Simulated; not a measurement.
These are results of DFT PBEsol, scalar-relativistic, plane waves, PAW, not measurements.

Cutoff 420 eV; k points 10×10×8 on the computed 3-atom cell (Γ-centred); Gaussian smearing, width 0.10 eV; no spin polarisation.

Structure with the computed forces (eV/Å) in the last three columns:

```xyz
3
Lattice="4.0783 0.1708 0.0643 -1.8912 3.6173 -0.0643 0.0710 -0.0410 4.3744" Properties=species:S:1:pos:R:3:forces:R:3 pbc="T T T" pressure_GPa=6.93
Sr    0.0946   -0.0546    0.0737   -0.6660    0.3850   -0.4970
Ga    0.1041    2.4653    2.0025   -0.7370    0.4260    0.1620
Ge    2.0594    1.3364    2.2982    1.4030   -0.8100    0.3350
```

Stress tensor (GPa, compression positive):

```
10.32 -6.04  0.28
-6.04  3.35 -0.16
 0.28 -0.16  7.12
```

Cost: the PBEsol single point behind this (3 atoms in its input) took 36 s on one thread (processor not recorded). The program was a development build.
